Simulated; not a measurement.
## Ti3Ru: rattling a relaxed structure

The structure comes from a proposed guess, relaxed at this level; another structure or a mixture of phases may lie lower.

Computed with DFT PBE, scalar-relativistic, plane waves, PAW. Plane waves to 420 eV, a k mesh through Γ of 12×12×6 on the computed 4-atom cell and Gaussian smearing (0.10 eV); no spin polarisation.

The cell below (4 atoms, space group P4/mmm (No. 123)) is relaxed within its symmetry.

```
CELL_PARAMETERS angstrom
3.07552 0.00000 0.00000
0.00000 3.07552 0.00000
0.00000 0.00000 6.73775
ATOMIC_POSITIONS crystal
Ti 0.50000 0.50000 0.77389
Ti 0.00000 0.00000 0.50000
Ti 0.50000 0.50000 0.22611
Ru 0.00000 0.00000 0.00000
```

For the test a repeat of it with 8 atoms (edges 3.08, 6.15, 6.74 Å) was strained at random (σ = 1.5 % a component), the atoms were moved at random (σ = 0.05 Å), and all was relaxed again on a coarse 8×4×4 mesh (in the run’s order of axes) with 0.20 eV smearing, with no symmetry imposed.

Question: Is the structure stable against such a distortion?

Answer: It returns, within 1 meV/atom of the unmoved cell on that mesh and with the same symmetry when read at 0.1 Å. No instability shows in this cell; modes of other wave vectors, which need another repeat, aren't tested.

Wall-clock times, where recorded: PBE single point (8 atoms), 17 s; PBE cell relaxation (2 runs, 4 to 8 atoms), 54 s to 5 min each. They ran on one thread of AMD EPYC 7R43 (Zen 3). Each time covers all that its run computed. The hosts were shared, so the times are rough. The program was a development build.
